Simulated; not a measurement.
Ca:
```
CELL_PARAMETERS angstrom
     -2.10823     2.10823     2.10823
      2.10823    -2.10823     2.10823
      2.10823     2.10823    -2.10823
ATOMIC_POSITIONS crystal
  Ca 0.00000 0.00000 0.00000
```

Relaxed with the unnamed program at the LDA level (PAW). Indices refer to the conventional cell of Im-3m, a = b = c = 4.2165 Å, α = β = γ = 90.00°.

Q: Simulate the powder diffraction pattern (Cu Kα, λ = 1.54184 Å; lines above 1 %) up to 2θ = 90°.

A: Simulated powder pattern, Cu Kα, λ = 1.54184 Å (kinematic, ideal powder, no thermal factors, no anomalous dispersion; the 30 strongest lines at most, above 1 %, up to 2θ = 90°):

| 2θ (°) | d (Å) | I/Imax (%) | hkl |
|---|---|---|---|
| 29.97 | 2.981 | 100 | (110) |
| 42.90 | 2.108 | 17 | (200) |
| 53.21 | 1.721 | 34 | (211) |
| 62.28 | 1.491 | 10 | (220) |
| 70.65 | 1.333 | 13 | (310) |
| 78.60 | 1.217 | 3.2 | (222) |
| 86.33 | 1.127 | 15 | (321) |

This is a known high-temperature phase of the composition, computed here at zero pressure and temperature. The LDA relaxation kept the symmetry of its start; whether a distortion lowers the energy is not shown. The volume moved by -17 % from the start of the relaxation. The volume fell by over 15 % from the filed cell, which may lack light atoms or belong to other conditions.

Potentials: the earlier of the program's two PAW sets. The files were generated under PBE; for other functionals the program regenerates the frozen cores, and for LDA and PBEsol the local potential too.
